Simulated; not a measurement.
Relaxed candidate structures of SiMo$_{2}$:

A. Ibam (No. 72), oI12; a = 4.3813 Å, b = 10.6096 Å, c = 4.6134 Å, α = β = γ = 90.00°; Mo 8j (0.256, 0.188, 0.000); Si 4a (0.000, 0.000, 0.250)

B. P6/mmm (No. 191), hP6, AFLOW prototype A2B_hP6_191_h_e (C_h, as in Cu2Te); a = b = 4.485 Å, c = 6.478 Å, α = β = 90.00°, γ = 120.00°; Mo 4h (0.333, 0.667, 0.187); Si 2e (0.000, 0.000, 0.312)

C. Pnnm (No. 58), oP6, AFLOW prototype AB2_oP6_58_a_g (C18, as in FeS2); a = 5.068 Å, b = 5.832 Å, c = 3.429 Å, α = 90.00°, β = 90.00°, γ = 90.00°; Si 2a (0.000, 0.000, 0.000); Mo 4g (0.199, 0.379, 0.000)

D. Pnma (No. 62), oP12, AFLOW prototype A2B_oP12_62_2c_c (C37, as in Co2Si); a = 5.2916 Å, b = 4.1769 Å, c = 7.9483 Å, α = 90.00°, β = 90.00°, γ = 90.00°; Mo 4c (0.080, 0.250, 0.720); Mo 4c (0.199, 0.250, 0.063); Si 4c (0.205, 0.250, 0.389)

E. P4₂/mnm (No. 136), tP6, rutile type; a = 5.642 Å, b = 5.642 Å, c = 3.307 Å, α = 90.00°, β = 90.00°, γ = 90.00°; Si 2a (0.000, 0.000, 0.000); Mo 4g (0.207, 0.207, 0.500)

Problem. Rank these by energy per atom (lowest first), as r2SCAN (plane waves to 500 eV, PAW, scalar-relativistic) gives it.

Solution. D (reference), C (+0.60 eV/atom), A (+0.67 eV/atom), B (+0.73 eV/atom), E (+0.99 eV/atom)

The lowest structure calculated, I4/mmm, tI6, is not among these; it lies 0.06 eV/atom below the lowest of them. 1 run with a doubtful electronic state, a coarser numerical grid, an end not at rest or a source that can't be used is left out. Each run could gain symmetry but not lose that of its start, so entries can be saddle points. All of these are generated cells (placed on structure types, drawn at random, substituted or restacked) that were not matched to a known phase here. The real structure of this composition may not be among these, and whether this composition forms is not checked here. Energies are at zero temperature and pressure, without zero-point motion. No spin polarisation in the result.
